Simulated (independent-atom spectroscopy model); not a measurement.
Ion backscattering of BaLaCuSe₃

Material: BaLaCuSe₃, density 5.631 g/cm³ (from a DFT-relaxed cell). Simulated ion backscattering from a thin film (Rutherford cross sections with L'Ecuyer screening, mean atomic weights, no energy loss or resonances); ideal resolution, and atoms about as light as the ion give no peak.

Conditions: 1 MeV ⁴He ions, scattering angle 170°.

```
energy (keV)  assignment  relative intensity  kinematic factor  cross section (b/sr)
         779          Cu                24.2            0.7785                  4.35
         818          Se               100.0            0.8176                  5.99
         891          Ba                89.8            0.8907                  16.1
         892          La                93.0            0.8919                  16.7
```

Q: How do the shares of the listed intensity compare with the atomic fractions?

A: Se: 32.6 % of the intensity, 50.0 % of the atoms; La: 30.3 % of the intensity, 16.7 % of the atoms; Ba: 29.2 % of the intensity, 16.7 % of the atoms; Cu: 7.9 % of the intensity, 16.7 % of the atoms. The Rutherford cross section grows roughly as Z².
